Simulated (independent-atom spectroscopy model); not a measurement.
**CeP₂Ir₂: electron backscattering and penetration**

Material: CeP₂Ir₂, density 11.752 g/cm³ (from a DFT-relaxed cell). Monte Carlo simulation with 6000 electron tracks, free-atom Dirac elastic cross sections and the Joy-Luo stopping power; no straggling, secondaries or channelling.

Beam tilt 70° from the normal.

```
beam (keV)  backscatter coefficient  mean exit energy / beam energy  depth holding 99 % of tracks (nm)  median deposition depth (nm)  radius holding 90 % of exits (nm)
         2                     0.62                            0.76                                 25                           4.7                                 16
        20                     0.67                            0.85                                730                           180                                400
        25                     0.67                            0.86                               1000                           280                                560
```

Run: 0.83 s of CPU time on 1 thread of Intel(R) Xeon(R) Processor @ 2.60GHz (shared host), peak memory 0.87 GiB.
